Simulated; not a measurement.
Is this Al5HRh stable against decomposition?

The calculation used DFT PBE, scalar-relativistic, plane waves, PAW. All cells share a 420 eV cutoff and Γ-centred k meshes spaced at most about 0.3 Å⁻¹ (about 0.25 or finer for metals, 2π included). No spin polarisation.

The zero of energy is the elements' standard structures at the same level (H₂ as a molecule); no fitted shifts are applied.

All energies are static (0 K, no zero-point motion). With hydrogen, zero-point motion can shift formation energies by some tens of meV/atom.

The competitors are the elements and 6 reference phases of this chemical system (from databases or known types: Al5Rh2, Al9Rh2, AlH3, AlRh, AlRh3, HRh), relaxed at the same level; other known phases may be missing.

The candidate was reached from: SiSnPd5 type (P4/mmm).

```
Al H Rh
1.0
     4.09294    0.00000    0.00000
     0.00000    4.09294    0.00000
     0.00000    0.00000    6.00679
Al H Rh
5 1 1
Direct
  0.00000 0.00000 0.00000
  0.50000 0.00000 0.71232
  0.00000 0.50000 0.71232
  0.50000 0.00000 0.28768
  0.00000 0.50000 0.28768
  0.00000 0.00000 0.50000
  0.50000 0.50000 0.00000
```

Task: Where does it stand against these competitors?

Result: Not stable. Its formation energy is -0.106 eV/atom. The lowest competing mixture at this composition is this:

| phase | space group | source | share of atoms | ΔE_f (eV/atom) |
| --- | --- | --- | --- | --- |
| Al | - | element | 0.0238 | 0.000 |
| AlH3 | Fd-3m (No. 227) | Materials Project | 0.1905 | -0.012 |
| Al9Rh2 | P2_1/c (No. 14) | Materials Project | 0.7857 | -0.494 |

The mixture lies at -0.390 eV/atom, and the candidate lies 0.28 eV/atom above it. The candidate matches no cell in the subsets of the Crystallography Open Database and the Materials Project at hand. A phase this far over the hull is unlikely to be made.
